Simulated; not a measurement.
BaTiO$_{3}$:
```cif
data_BaO3Ti
_chemical_formula_sum 'Ba1 Ti1 O3'
_space_group_name_H-M_alt 'P 1'
_space_group_IT_number 1
_cell_length_a 3.94486
_cell_length_b 3.94486
_cell_length_c 3.94486
_cell_angle_alpha 89.931
_cell_angle_beta 89.931
_cell_angle_gamma 89.931
loop_
_space_group_symop_operation_xyz
  'x, y, z'
loop_
_atom_site_label
_atom_site_type_symbol
_atom_site_fract_x
_atom_site_fract_y
_atom_site_fract_z
_atom_site_occupancy
Ba1 Ba 0.99894 0.99894 0.99894 1
Ti1 Ti 0.50767 0.50767 0.50767 1
O1 O 0.48957 0.98535 0.48957 1
O2 O 0.48957 0.48957 0.98535 1
O3 O 0.98535 0.48957 0.48957 1
```

Relaxed with LDA.

Problem. Decompose the optical modes at the zone centre into irreducible representations, and say which are infrared and Raman allowed.

Solution. Point group 3m: Γ_opt = 3A1 + A2 + 4E. Infrared: A1, E. Raman: A1, E.

Problem. Assign frequencies (DFPT, LDA (plane waves, PAW); without the LO–TO term).

Solution. E 158, A1 177, E 183, A1 221, A2 282, E 295, E 484, A1 511 cm⁻¹.

Space group R3m. This is a known low-temperature phase of the composition, computed here at zero pressure and temperature. The cell was relaxed with LDA under the symmetry of its start; phonons on a q-mesh show no instability. No spin polarisation was allowed. Scalar-relativistic: spin–orbit coupling is off unless named, which matters more the heavier the elements.

Potentials: the later of the program's two PAW sets.
